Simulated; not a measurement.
Here is the system:

MgO:
```cif
data_Mg4O4
_chemical_formula_sum 'Mg4 O4'
_space_group_name_H-M_alt 'Fm-3m'
_space_group_IT_number 225
_space_group_name_Hall '-F 4 2 3'
_cell_length_a 4.21496
_cell_length_b 4.21496
_cell_length_c 4.21496
_cell_angle_alpha 90.000
_cell_angle_beta 90.000
_cell_angle_gamma 90.000
loop_
_atom_site_label
_atom_site_type_symbol
_atom_site_symmetry_multiplicity
_atom_site_Wyckoff_symbol
_atom_site_fract_x
_atom_site_fract_y
_atom_site_fract_z
_atom_site_occupancy
Mg1 Mg 4 a 0.00000 0.00000 0.00000 1
O1 O 4 b 0.50000 0.50000 0.50000 1
```
(The calculation used a cell of 2 atoms; values per cell refer to that cell.)

This is the PBEsol-relaxed structure.

Task: All from the unnamed program at the PBEsol level (PAW), unless another level is named. Estimate the highest zone-centre frequency (without LO–TO term).

Result: 387 cm^-1.

Task: Predict the Young's modulus.

Result: 297 GPa.

The cell was relaxed with PBEsol under the symmetry of its start; phonons on a q-mesh show no instability. The volume moved by -16 % from the start of the relaxation.

Potentials: the earlier of the program's two PAW sets. The files were generated under PBE; for other functionals the program regenerates the frozen cores, and for LDA and PBEsol the local potential too.
